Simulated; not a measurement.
Input file for the program:

Input:
```yaml
crystal:
  lattice:
    - [0.0, 1.7317818806, 1.7317818806]
    - [1.7317818806, 0.0, 1.7317818806]
    - [1.7317818806, 1.7317818806, 0.0]
  atoms:
    - { symbol: Ni, position: [0.0, 0.0, 0.0], spin: 0.66 }
kpoints:
  mp_grid: { grid: [20, 20, 20] }
  band_path:
    path:
      - [[0.0, 0.0, 0.0], [0.5, 0.0, 0.5], [0.625, 0.25, 0.625]]  # Γ-X-U
      - [[0.375, 0.375, 0.75], [0.0, 0.0, 0.0], [0.5, 0.5, 0.5], [0.5, 0.25, 0.75], [0.5, 0.0, 0.5]]  # K-Γ-L-W-X
    npoints: 18
basis: { xc_grid: 2 }
hamiltonian:
  xc: pbesol
  pseudopotentials: { paw: { folder: ./paw }, kind: paw }
magnetization: { spin_polarized: true }
scf:
  n_extra_bands: 9
  convergence: { dr2_threshold: 0.0000000001 }
  occupations: { method: gaussian, width: 0.1 }
checkpoint: { write: metal.run }
output:
  forces: true
  stress: true
  eigenvalues: true
  cutoff_correction: 700 eV
  dos:
    e_range: [-15.0, 12.0]
    de: 0.05
    nscf_kmesh: { grid: [31, 31, 31] }
    projected: { site_lists: { cell: [Ni] } }
```

Output (shortened):

```
Pseudopotential: Ni, paw, valence charge 18
Functional definition: PBEsol
Crystal: 1 atoms, lattice volume = 10.387 Å³
Basis set: ecut = 420 eV, 181 PW (Γ), exchange–correlation on 36×36×36 points (8 copies of the dense FFT grid, shifted against one another)
Bands: 18, of which v1, the nominal top of the filled ones, is band 9 counted from 1 (8 counted from 0)
Symmetry: 48 space group operations
Space group: Fm-3m (ITA 225), of the structure as read, at distance tolerance 2.2e-5 Å
k-points: 256 of 8000
Starting moments: Σ|m| = 0.66 μB on 1 of 1 site
SCF iter   1: F=—  HF=-5804.510852 eV  |F-HF|=—  |Δ(HF+E_count)|=         —  Δρ=1.25e-1 (↑2.60e-2 ↓1.25e-1)  dr2=1.27e0  dr2_m=2.45e-1  M=0.824 μB ∫|m|=0.880 μB  β_m=0.30  ethr=3.10e-3  ⟨swp⟩=4.2  Hψ=37574  notcnv=0
Mixer restart at iter 1: flushing history
preconditioner: auto → none
SCF iter   2: F=—  HF=-5804.162419 eV  |F-HF|=—  |Δ(HF+E_count)|=   3.48e-1  Δρ=5.50e-2 (↑5.50e-2 ↓2.76e-2)  dr2=3.33e-1  dr2_m=2.08e-2  M=0.689 μB ∫|m|=0.747 μB  β_m=0.26  ethr=3.10e-3  ⟨swp⟩=3.1  Hψ=20782  notcnv=0  defer=1717
SCF iter   3: F=—  HF=-5804.386008 eV  |F-HF|=—  |Δ(HF+E_count)|=   2.24e-1  Δρ=1.92e-2 (↑1.92e-2 ↓1.02e-2)  dr2=7.71e-3  dr2_m=1.72e-2  M=0.693 μB ∫|m|=0.755 μB  β_m=0.43  ethr=1.85e-3  ⟨swp⟩=2.7  Hψ=14928  notcnv=0  defer=1717
SCF iter   4: F=—  HF=-5804.834452 eV  |F-HF|=—  |Δ(HF+E_count)|=   4.48e-1  Δρ=1.26e-2 (↑1.26e-2 ↓1.00e-2)  dr2=3.13e-2  dr2_m=5.11e-4  M=0.661 μB ∫|m|=0.731 μB  β_m=0.72  ethr=4.28e-5  ⟨swp⟩=2.1  Hψ=18251  notcnv=0  defer=1718
SCF iter   5: F=—  HF=-5804.985738 eV  |F-HF|=—  |Δ(HF+E_count)|=   1.51e-1  Δρ=1.15e-2 (↑3.04e-3 ↓1.15e-2)  dr2=5.09e-3  dr2_m=4.73e-3  M=0.630 μB ∫|m|=0.710 μB  β_m=0.65  ethr=4.28e-5  ⟨swp⟩=2.0  Hψ=18974  notcnv=0  defer=1337
SCF iter   6: F=—  HF=-5804.983999 eV  |F-HF|=—  |Δ(HF+E_count)|=   1.74e-3  Δρ=4.96e-3 (↑2.22e-3 ↓4.96e-3)  dr2=5.43e-4  dr2_m=1.20e-3  M=0.634 μB ∫|m|=0.712 μB  β_m=0.57  ethr=2.83e-5  ⟨swp⟩=1.0  Hψ=9977  notcnv=0  defer=1272
SCF iter   7: F=—  HF=-5804.984054 eV  |F-HF|=—  |Δ(HF+E_count)|=   5.50e-5  Δρ=1.46e-4 (↑1.31e-4 ↓1.46e-4)  dr2=5.19e-6  dr2_m=1.44e-8  M=0.632 μB ∫|m|=0.711 μB  β_m=0.71  ethr=3.02e-6  ⟨swp⟩=1.8  Hψ=10503  notcnv=0  defer=1364
SCF iter   8: F=—  HF=-5804.984053 eV  |F-HF|=—  |Δ(HF+E_count)|=   9.25e-7  Δρ=5.99e-5 (↑1.94e-5 ↓5.99e-5)  dr2=4.14e-7  dr2_m=5.38e-8  M=0.632 μB ∫|m|=0.711 μB  β_m=0.86  ethr=2.88e-8  ⟨swp⟩=1.1  Hψ=9425  notcnv=0  defer=1359
SCF iter  12: F=-5804.984054 eV  HF=-5804.984054 eV  |F-HF|=0.00e0  |Δ(HF+E_count)|=  1.82e-12  Δρ=5.95e-8 (↑1.98e-8 ↓5.95e-8)  dr2=3.71e-13  dr2_m=4.06e-14  M=0.632 μB ∫|m|=0.711 μB  ethr=1.00e-12  ⟨swp⟩=5.1  Hψ=35439  notcnv=0
SCF 1 converged in 12 iterations: F = -5804.984054 eV  dr2 = 3.71e-13
NSCF: frozen V_eff on 110 k-points
NSCF: frozen V_eff on 816 k-points
SCF converged after 12 iterations
Magnetization: 0.6324 μB (9.3162 up, 8.6838 down)
Absolute magnetization: 0.7125 μB (∫|ρ↑−ρ↓|, with the PAW one-centre terms)
Spin contamination: 0.0057 ħ² per cell (⟨S²⟩ above its minimum at these occupations)
Per-site moments (μB) at R_I (Å): [(0.6668192199702108, 1.010257636829308)]
Free energy (F): -5804.984054 eV
Harris-Foulkes:  -5804.984054 eV  (|F-HF|=0.00e0)
Internal energy: -5804.975752 eV  (E = F + TS)
E sigma→0 (E₀):  -5804.979903 eV
Entropy (-TS):   -0.008302 eV (-8.302 meV/atom)
Estimated correction to a cutoff of 700 eV: -0.003887 eV
Fermi energy:    18.838482 eV
--- Per-component energies (eV) ---
  E_band       = -272.960840
  E_kinetic    = 340.427267
  E_local      = -2660.359840  (includes V_loc(G=0)·N_el)
  E_nonlocal   = -115.265335
  E_hartree    = 1451.770611
  E_xc         = -112.559812
  E_vxc        = -145.894189  (∫ρ·V_xc dr)
  E_paw        = -1621.239348  (= ΣΔE_a)
  E_vpaw       = -595.410891  (= ΣTr[D̂ρ^β])
  E_aug_tail   = 0.000878  (compensation charges beyond the density's cutoff)
  E_ewald      = -3087.947462
  E_core_change = 0.197289  (= ΣΔE_core)
  E_smearing   = -0.008302  (= −TS)
  E_closure    = 0.000000  (closes the sum)
  Σ components = -5804.984054   (vs F -5804.984054, Δ=0.00e0)
  [band-id]    e_kinetic+e_local+e_nonlocal+2·e_hartree+e_vxc+e_vpaw+e_augmentation_tail = -272.960887   (vs E_band -272.960840, Δ=-4.69e-5)
--- Forces (eV/Å), atoms counted from 1 ---
  atom   1  Ni     0.00000000     0.00000000     0.00000000
  max |Σ_I F_I| component: 0.0 eV/Å
--- Stress (GPa, compression-positive) ---
        0.003428       0.000000       0.000000
        0.000000       0.003428       0.000000
        0.000000       0.000000       0.003428
  P = ⅓ Tr σ = 0.0034 GPa (0.034 kbar)
--- Band table (eV; the first three rows and the last of 512) ---
  k-point 0 ↑: bands = ["-84.6128", "-44.9905", "-44.9905", "-44.9905", "9.3389", "16.2529", "16.2529", "16.2529", "17.5174", "17.5174", "42.6617", "46.9313", "46.9313", "46.9313", "49.5698", "49.5698", "49.5698", "52.8606"]
  k-point 1 ↑: bands = ["-84.6118", "-44.9970", "-44.9915", "-44.9915", "9.4405", "16.2249", "16.2770", "16.2770", "17.5069", "17.5069", "42.3925", "45.5050", "46.6665", "46.6665", "49.9444", "49.9444", "50.5040", "53.6629"]
  k-point 2 ↑: bands = ["-84.6087", "-45.0159", "-44.9941", "-44.9941", "9.7415", "16.1474", "16.3420", "16.3420", "17.4823", "17.4823", "41.0623", "44.1380", "46.1355", "46.1355", "50.7447", "50.7447", "50.8847", "56.1383"]
  k-point 255 ↓: bands = ["-83.7214", "-44.3549", "-44.3549", "-44.2792", "15.1767", "16.1363", "16.1363", "18.0360", "19.2442", "26.9219", "26.9219", "29.2274", "30.4542", "49.6551", "49.6551", "52.2812", "57.4236", "69.0225"]
```

Cost: about 30 core-seconds (a rough figure) on shared cores.

The cell was relaxed with PBEsol under the symmetry of its start. Magnetic state: ferromagnetic, chosen from 3 collinear starts compared on coarse meshes (ties went to the first, and starts can fall back to one state), not a proven ground state. Textbook magnetic order: ferromagnetic.

Potentials: the earlier of the program's two PAW sets. The files were generated under PBE; for other functionals the program regenerates the frozen cores, and for LDA and PBEsol the local potential too.

The program is a plane-wave DFT code.
